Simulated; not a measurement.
**Quadrupolar parameters in La2Ti2O7**

The cell is a refined structure from the COD whose atoms were relaxed with PBE, the cell held.

Space group P2_1 (No. 4); a = 7.8000, b = 5.5460, c = 13.0110 Å, β = 98.60°.

```
site  Wyckoff  site symmetry       x       y       z
 La1       2a              1  0.2795  0.7461  0.1159
 La3       2a              1  0.7732  0.7392  0.0971
 La5       2a              1  0.3507  0.1972  0.3896
 La7       2a              1  0.8528  0.1508  0.4177
 Ti9       2a              1  0.0318  0.2334  0.1196
Ti11       2a              1  0.5275  0.2348  0.1213
Ti13       2a              1  0.0776  0.7047  0.3231
Ti15       2a              1  0.5831  0.7006  0.3266
 O17       2a              1  0.7771  0.1971  0.1093
 O19       2a              1  0.2732  0.3121  0.0929
 O21       2a              1  0.0347  0.9764  0.0184
 O23       2a              1  0.4750  0.9763  0.0202
 O25       2a              1  0.1070  0.0371  0.2283
 O27       2a              1  0.5078  0.0428  0.2314
 O29       2a              1  0.0289  0.5471  0.1855
 O31       2a              1  0.5623  0.5512  0.1843
 O33       2a              1  0.0857  0.4422  0.4087
 O35       2a              1  0.6179  0.4278  0.3982
 O37       2a              1  0.1224  0.9258  0.4313
 O39       2a              1  0.5966  0.9161  0.4403
 O41       2a              1  0.3277  0.6653  0.3091
 O43       2a              1  0.8258  0.7850  0.3045
```

One atom of each set is listed.

All values are calculated (DFT, LDA, plane waves and PAW, scalar-relativistic, 420 eV cutoff, Γ-centred 3×4×2 k-points, Fermi–Dirac smearing 0.02 eV), not measured.

Conventions: |V_zz| ≥ |V_yy| ≥ |V_xx|, η = (V_xx − V_yy)/V_zz, C_Q = eQV_zz/h.

¹³⁹La: I = 7/2, Q = 206.0 mb; ⁴⁷Ti: I = 5/2, Q = 302.0 mb; ¹⁷O: I = 5/2, Q = -25.58 mb. Quadrupole moments are those of Pyykkö's year-2017 table.

Question: What field gradients does the calculation give at each kind of site?

Answer: 

```json
{"site": "La1", "atoms": "2", "first shell": "9 O at 2.43–2.91 Å; also 3 O at 3.15–3.17 Å", "V_zz (10²¹ V/m²)": "11.87", "η": "0.33", "C_Q (MHz)": "59.1"}
{"site": "La3", "atoms": "2", "first shell": "10 O at 2.37–3.01 Å; also 2 O at 3.33–3.36 Å", "V_zz (10²¹ V/m²)": "12.55", "η": "0.62", "C_Q (MHz)": "62.5"}
{"site": "La5", "atoms": "2", "first shell": "10 O at 2.43–3.13 Å", "V_zz (10²¹ V/m²)": "-16.28", "η": "0.92", "C_Q (MHz)": "-81.1"}
{"site": "La7", "atoms": "2", "first shell": "7 O at 2.38–2.52 Å", "V_zz (10²¹ V/m²)": "24.7", "η": "0.24", "C_Q (MHz)": "123"}
{"site": "Ti9", "atoms": "2", "first shell": "6 O at 1.81–2.24 Å", "V_zz (10²¹ V/m²)": "-3.24", "η": "0.59", "C_Q (MHz)": "-23.6"}
{"site": "Ti11", "atoms": "2", "first shell": "6 O at 1.81–2.27 Å", "V_zz (10²¹ V/m²)": "-3.31", "η": "0.58", "C_Q (MHz)": "-24.2"}
{"site": "Ti13", "atoms": "2", "first shell": "6 O at 1.83–2.25 Å", "V_zz (10²¹ V/m²)": "-4.63", "η": "0.56", "C_Q (MHz)": "-33.8"}
{"site": "Ti15", "atoms": "2", "first shell": "6 O at 1.78–2.29 Å", "V_zz (10²¹ V/m²)": "-2.78", "η": "0.74", "C_Q (MHz)": "-20.3"}
{"site": "O17", "atoms": "2", "first shell": "2 Ti at 1.98–1.99 Å, angle 166°; also 3 La at 2.54–3.01 Å", "V_zz (10²¹ V/m²)": "1.35", "η": "0.83", "C_Q (MHz)": "-0.836"}
{"site": "O19", "atoms": "2", "first shell": "2 Ti at 2.01 Å, 2 La at 2.43–2.48 Å; also 1 La at 3.15 Å", "V_zz (10²¹ V/m²)": "2.60", "η": "0.27", "C_Q (MHz)": "-1.61"}
{"site": "O21", "atoms": "2", "first shell": "2 Ti at 1.94–2.24 Å; also 4 La at 2.48–3.17 Å", "V_zz (10²¹ V/m²)": "-1.69", "η": "0.66", "C_Q (MHz)": "1.05"}
{"site": "O23", "atoms": "2", "first shell": "2 Ti at 1.95–2.27 Å; also 4 La at 2.46–3.17 Å", "V_zz (10²¹ V/m²)": "-1.69", "η": "0.62", "C_Q (MHz)": "1.04"}
{"site": "O25", "atoms": "2", "first shell": "2 Ti at 1.81–2.25 Å, angle 151°; also 3 La at 2.67–3.33 Å", "V_zz (10²¹ V/m²)": "0.68", "η": "0.93", "C_Q (MHz)": "-0.422"}
{"site": "O27", "atoms": "2", "first shell": "2 Ti at 1.81–2.29 Å, angle 150°; also 2 La at 2.69–2.71 Å", "V_zz (10²¹ V/m²)": "-0.62", "η": "0.58", "C_Q (MHz)": "0.383"}
{"site": "O29", "atoms": "2", "first shell": "2 Ti at 1.94–1.98 Å, 2 La at 2.40–2.53 Å", "V_zz (10²¹ V/m²)": "1.78", "η": "0.64", "C_Q (MHz)": "-1.10"}
{"site": "O31", "atoms": "2", "first shell": "2 Ti at 1.94–2.01 Å, 2 La at 2.37–2.50 Å", "V_zz (10²¹ V/m²)": "1.99", "η": "0.66", "C_Q (MHz)": "-1.23"}
{"site": "O33", "atoms": "2", "first shell": "1 Ti at 1.83 Å; also 3 La at 2.45–2.52 Å", "V_zz (10²¹ V/m²)": "-0.69", "η": "0.79", "C_Q (MHz)": "0.426"}
{"site": "O35", "atoms": "2", "first shell": "1 Ti at 1.78 Å; also 2 La at 2.38–2.43 Å", "V_zz (10²¹ V/m²)": "-0.89", "η": "0.16", "C_Q (MHz)": "0.553"}
{"site": "O37", "atoms": "2", "first shell": "1 Ti at 1.86 Å; also 3 La at 2.43–2.47 Å", "V_zz (10²¹ V/m²)": "-0.72", "η": "0.80", "C_Q (MHz)": "0.445"}
{"site": "O39", "atoms": "2", "first shell": "1 Ti at 1.89 Å, 3 La at 2.44–2.50 Å", "V_zz (10²¹ V/m²)": "-0.80", "η": "0.70", "C_Q (MHz)": "0.492"}
{"site": "O41", "atoms": "2", "first shell": "2 Ti at 1.98–2.00 Å, angle 163°; also 3 La at 2.53–3.13 Å", "V_zz (10²¹ V/m²)": "-1.92", "η": "0.87", "C_Q (MHz)": "1.19"}
{"site": "O43", "atoms": "2", "first shell": "2 Ti at 1.99–2.01 Å, angle 150°; also 2 La at 2.50–2.68 Å", "V_zz (10²¹ V/m²)": "2.03", "η": "0.29", "C_Q (MHz)": "-1.26"}
```

At O43 V_zz runs parallel to the line that joins its two neighbours (within 3°).

At this cell the LDA pressure is -8 GPa, so with LDA the cell would shrink if it were relaxed. The largest force is 0.3 eV/Å, so the atoms aren't at the calculated equilibrium and relaxing them would move these values. Without spin–orbit coupling (the program notes it for La) the gradients can shift by some per cent, and by up to a factor of two, as the program warns.

The run behind this (44 atoms in its input) took 92 s (wall time) on 4 threads of Intel Xeon Platinum 8259CL (Skylake/Cascade Lake). Launch command: `dft run input.yaml --threads 4 --pin off --max-ram 8192MiB --backend cpu --events-out ev --progress --plain --runs-dir out`. The host was shared, and the program was a development build.
